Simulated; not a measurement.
A starting guess for Si:

```yaml
crystal:
  lattice:
    - [0.00000, 2.71500, 2.71500]
    - [2.71500, 0.00000, 2.71500]
    - [2.71500, 2.71500, 0.00000]
  atoms:
    - { symbol: Si, position: [0.50000, 0.50000, 0.50000] }
    - { symbol: Si, position: [0.75000, 0.75000, 0.75000] }
```

What pressure does plane-wave PAW PBE find here?

2.1 GPa.

Cell and atoms are relaxed under the start's symmetry. What changes?

The volume grows by 2.2 % and the energy changes by -3 meV/atom; space group Fd-3m. Structure at the end of this first relaxation, on an 8×8×8 k-mesh:
```yaml
crystal:
  lattice:
    - [0.00000, 2.73480, 2.73480]
    - [2.73480, 0.00000, 2.73480]
    - [2.73480, 2.73480, 0.00000]
  atoms:
    - { symbol: Si, position: [0.50000, 0.50000, 0.50000] }
    - { symbol: Si, position: [0.75000, 0.75000, 0.75000] }
```

Symmetry was held in the PBE relaxation.

Potentials: the earlier of the program's two PAW sets.
